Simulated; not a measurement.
## Metals for narrow interconnects: the product ρλ

Plane-wave DFT, LDA, scalar-relativistic PAW potentials, cutoff 420 eV, no spin-orbit coupling; no spin polarisation. Relaxed crystals; Boltzmann transport at 300 K with one relaxation time τ for all states, on bands interpolated from the mesh shown (Fermi–Dirac smearing 0.15 eV in the self-consistent run).

| metal | k mesh | σ/τ xx, yy, zz (10²⁰ Ω⁻¹ m⁻¹ s⁻¹) | N(E_F) (states eV⁻¹ nm⁻³, both spins) |
| --- | --- | --- | --- |
| Zr₃O (P6_322) | 6×6×8 | 0.88, 0.88, 2.32 | 52.3 |
| TiSi (Cmmm) | 10×6×10 | 4.98, 5.31, 8.79 | 40.2 |
| TiAl₂ (Cmmm) | 10×10×10 | 3.24, 2.25, 1.83 | 26.6 |
| Ti₂AlC (P6_3/mmc) | 12×12×4 | 4.06, 4.06, 0.93 | 23.7 |

Question: Get the Fermi velocity and ρλ of each, along its best-conducting axis, without knowing τ.

Answer: The trace of σ/τ is e²N(E_F)⟨v²⟩, which gives the root mean square velocity. With ρ = 1/((σ/τ)τ) and λ = vτ the time drops out: ρλ = v/(σ/τ).
```tsv
metal	v (10⁵ m/s)	ρλ (10⁻¹⁶ Ω m²)
TiSi (Cmmm)	5.44	6.2
Zr₃O (P6_322)	2.21	9.5
Ti₂AlC (P6_3/mmc)	4.88	12.0
TiAl₂ (Cmmm)	4.14	12.8
```

ρλ measures the inverse of the Fermi surface's area in k space (1/(ρλ) = e²S_F/(12π³ħ) for an isotropic metal), not the velocity: slow d electrons on a large surface can match fast s electrons. Copper's value in the literature is about 6.7×10⁻¹⁶ Ω m².

Question: How much resistivity do surfaces and grain boundaries add in a square wire 10 nm wide, with diffuse surfaces, grains as wide as the wire and a reflection coefficient of 0.3?

Answer: In the common approximations to Fuchs–Sondheimer and Mayadas–Shatzkes, Δρ = ρλ [3(1 − p)/(4d) + 3R/(2D(1 − R))], with specularity p = 0, R = 0.3, and width d and grain size D both 10 nm, so Δρ = ρλ × 1.39×10⁸ m⁻¹: TiSi (Cmmm) 8.6 μΩ cm, Zr₃O (P6_322) 13.2 μΩ cm, Ti₂AlC (P6_3/mmc) 16.8 μΩ cm, TiAl₂ (Cmmm) 17.8 μΩ cm. The rise is smallest in TiSi (Cmmm). The wire's resistivity is this plus the bulk value, which needs phonon and disorder scattering and wasn't computed, so a small ρλ is needed but not enough: a wire metal must also be stable, stay ordered and resist electromigration and oxidation. One τ for all states gives, as a rule, a lower ρλ than one λ would, by some tens of per cent where velocities vary over the Fermi surface, which flatters d metals against copper, and the values hang on the mesh; the best axis of an anisotropic metal needs oriented grains, and the mean velocity understates λ along it.

Cost: 4 timed runs behind this (inputs of 6 to 8 atoms) took 8.2 to 18 min of wall time each, on 2 to 4 threads of various AMD EPYC and Arm Neoverse processors. Launch command of the longest: `dft run input.yaml --threads 4 --pin off --max-ram 12288MiB --backend cpu --events-out ev --progress --plain --runs-dir out`. The hosts were shared, and the program was a development build.
